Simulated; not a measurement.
All numbers below come from DFT PBE, scalar-relativistic, plane waves, PAW. Settings: cutoff 420 eV, Γ-centred meshes no coarser than 0.19 Å⁻¹ for metals and 0.3 Å⁻¹ for insulators (2π included), Gaussian smearing.

All energies are static (0 K, no zero-point motion). Larger cells and other orderings weren't all tried, so the list isn't exhaustive. For metals, differences of a few meV/atom aren't resolved. Spin–orbit coupling is left out. None of the runs of these structures that had spin kept a moment. The lowest one's last run had no spin.

Task: Which of these relaxed structures of ReS₃ is the lowest in energy?
A.

Space group Pm-3m (No. 221). a = 3.897 Å, b = 3.897 Å, c = 3.897 Å, α = 90.00°, β = 90.00°, γ = 90.00°
```json
{"atom": "Re", "site": "1a", "symmetry": "m-3m", "x": "0.0000", "y": "0.0000", "z": "0.0000"}
{"atom": "S", "site": "3c", "symmetry": "4/mm.m", "x": "0.0000", "y": "0.5000", "z": "0.5000"}
```

B.

Space group Fm-3m (No. 225). a = 6.088 Å, b = 6.088 Å, c = 6.088 Å, α = 90.00°, β = 90.00°, γ = 90.00°
```json
{"atom": "Re", "site": "4a", "symmetry": "m-3m", "x": "0.0000", "y": "0.0000", "z": "0.0000"}
{"atom": "S", "site": "4b", "symmetry": "m-3m", "x": "0.5000", "y": "0.0000", "z": "0.0000"}
{"atom": "S", "site": "8c", "symmetry": "-43m", "x": "0.2500", "y": "0.7500", "z": "0.7500"}
```

Result: B. The Fm-3m (No. 225) one; the other lies 523 meV/atom higher.

Time and hardware: 4 of the runs behind this (PBE cell relaxation; inputs of 4 to 32 atoms) took 13 s to 1.8 min of wall time each, on 1 to 2 threads of AMD EPYC 7R43 (Zen 3) or Intel Xeon 6975P-C (Granite Rapids), where recorded. Some hosts were shared with other jobs. The program was a development build.
